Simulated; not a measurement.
RaSi in the CrB-type structure

Level of theory: DFT, PBE, scalar-relativistic, no spin polarisation; plane waves to 600 eV with PAW datasets, 8×8×8 k-mesh, Gaussian smearing of 0.05 eV; PAW files: the program's generated set soft_2.

```
Ra Si
1.0
     2.58763   -6.25380    0.00000
     2.58763    6.25380    0.00000
     0.00000    0.00000    4.20622
Ra Si
2 2
Cartesian
  2.5876 -4.4965 1.0516
  2.5876 4.4965 3.1547
  2.5876 -0.6999 1.0516
  2.5876 0.6999 3.1547
```

The cell came from substitution into a structure type; whether the compound takes it is for experiment to say.

Cell and atoms are those of this level's equilibrium.

The cell has space group Cmcm (read at 0.01 Å). In it the stress is 0.05, -0.04, 0.02, 0.00, 0.00, 0.00 GPa and the largest force component 0.007 eV/Å. Each change below starts from this cell, without further relaxation. Stress is in GPa, positive in compression, in the order xx, yy, zz, yz, xz, xy; energies are counted from the cell above and are free energies with the smearing's entropy, which match forces and stress in a metal.

What happens when atom 1 (Ra) is moved by 0.08 Å along x?

The energy changes by 10.0 meV per cell, and the force on it along the shift is -0.251 eV/Å (−F/u = 3.13 eV/Å²). Stress: 0.08, 0.00, 0.06, 0.00, 0.00, -0.21.
| atom | Fx (eV/Å) | Fy | Fz |
| --- | --- | --- | --- |
| Ra1 | -0.251 | 0.012 | 0.000 |
| Ra2 | 0.070 | 0.003 | 0.000 |
| Si3 | 0.068 | -0.014 | 0.000 |
| Si4 | 0.112 | -0.001 | 0.000 |

What happens when atom 2 (Ra) is moved by 0.20 Å along z?

The energy changes by 44.2 meV per cell, and the force on it along the shift is -0.441 eV/Å (−F/u = 2.21 eV/Å²). Stress: 0.26, 0.01, 0.02, 0.44, 0.00, 0.00.
```
atom  Fx (eV/Å)      Fy      Fz
 Ra1      0.000   0.004   0.095
 Ra2      0.000  -0.035  -0.441
 Si3      0.000   0.026   0.310
 Si4      0.000   0.005   0.037
```

What stress follows from an engineering strain of 1 % in yz, atoms carried along?

0.05, -0.04, 0.02, -0.22, 0.00, 0.00 GPa; the energy changes by 0.9 meV per cell.
| atom | Fx (eV/Å) | Fy | Fz |
| --- | --- | --- | --- |
| Ra1 | 0.000 | 0.000 | -0.018 |
| Ra2 | 0.000 | 0.000 | 0.018 |
| Si3 | 0.000 | -0.009 | 0.043 |
| Si4 | 0.000 | 0.009 | -0.043 |
The change of the stress over the strain gives a clamped-atom stiffness of about 22 GPa for this component.

What stress follows from an engineering strain of 3 % in yz, atoms carried along?

0.06, -0.02, 0.06, -0.66, 0.00, 0.00 GPa; the energy changes by 8.4 meV per cell.
```tsv
atom	Fx (eV/Å)	Fy	Fz
Ra1	0.000	0.004	-0.056
Ra2	0.000	-0.004	0.056
Si3	0.000	-0.017	0.130
Si4	0.000	0.017	-0.130
```
The change of the stress over the strain gives a clamped-atom stiffness of about 22 GPa for this component.
In a harmonic crystal the energy would rise by V(½Cε² − σ₀ε), with σ₀ the stress of the unstrained cell, = 8.4 meV, which matches.

These numbers lack spin–orbit coupling.

Run times: 5 timed runs behind this (PBE single point; inputs of 4 atoms) needed 32 s to 2.4 min of wall time each (median 45 s), on 2 threads (processor not recorded). The program was a development build.
